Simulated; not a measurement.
Each is relaxed and computed with plane-wave PAW r²SCAN. Which is the only one with a gap?
A) ZnO, Pm-3n (Zn on 6c, O on 6d)
B) GdZnSi, P-6m2 (Gd on 1e, Zn on 1d, Si on 1b)
C) CaZn2Ge2, I4/mmm (Ge on 4e, Ca on 2a, Zn on 4d)
D) EuZn2P2, P-3m1 (Eu on 1a, Zn on 2d, P on 2d)

A, ZnO, Pm-3n (Zn on 6c, O on 6d). ZnO: gap 1.38 eV (direct); EuZn2P2: metal in this ferromagnetic run without a U (the real compound is an antiferromagnetic semiconductor); CaZn2Ge2: metal; GdZnSi: metal. Caveat: open 4f shells can settle in a state that is not the lowest. Spin orders computed, not proven ground states: EuZn2P2, P-3m1 (Eu on 1a, Zn on 2d, P on 2d) ferromagnetic; GdZnSi, P-6m2 (Gd on 1e, Zn on 1d, Si on 1b) ferromagnetic. Typed or built starts, not in the databases checked: ZnO, Pm-3n (Zn on 6c, O on 6d). Not the usual ambient phase: ZnO, Pm-3n (Zn on 6c, O on 6d). Standing as an ambient phase not checked: EuZn2P2, P-3m1 (Eu on 1a, Zn on 2d, P on 2d); CaZn2Ge2, I4/mmm (Ge on 4e, Ca on 2a, Zn on 4d); GdZnSi, P-6m2 (Gd on 1e, Zn on 1d, Si on 1b). Perhaps ordered models of mixed-site phases: GdZnSi, P-6m2 (Gd on 1e, Zn on 1d, Si on 1b). All cells were relaxed under the symmetry of their starts (and spin orders); stability against distortions was not tested throughout. No Hubbard U is applied. Scalar-relativistic: spin–orbit coupling is off unless named, which matters more the heavier the elements.

Potentials: the later of the program's two PAW sets.
